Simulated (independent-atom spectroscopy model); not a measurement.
Neutron scattering length density of CsGeCl₃

Material: CsGeCl₃, density 3.179 g/cm³ (from a DFT-relaxed cell). Calculated from tabulated bound coherent scattering lengths (real part) and cross sections, with absorption scaled as 1/v; nuclear scattering only.

Input settings:

```yaml
task: "neutron"
elements: ["Cs", "Ge", "Cl"]
counts: [1, 1, 3]
density: 3.179   # g/cm^3
wavelength: 6.0   # A
hydrogen: "none present"
```

Wavelength 6 Å.

- Scattering length density: 2.60 × 10⁻⁶ Å⁻²
- Critical q: 0.0114 Å⁻¹
- Absorption coefficient: 2.70 cm⁻¹
- Incoherent coefficient: 0.100 cm⁻¹
- N × coherent cross section (no crystal structure): 0.287 cm⁻¹
- 1/e length, absorption and incoherent: 3.57 mm
- X-ray scattering length density at Cu Kα (rₑNΣf₁, Henke): 23.8 × 10⁻⁶ Å⁻²
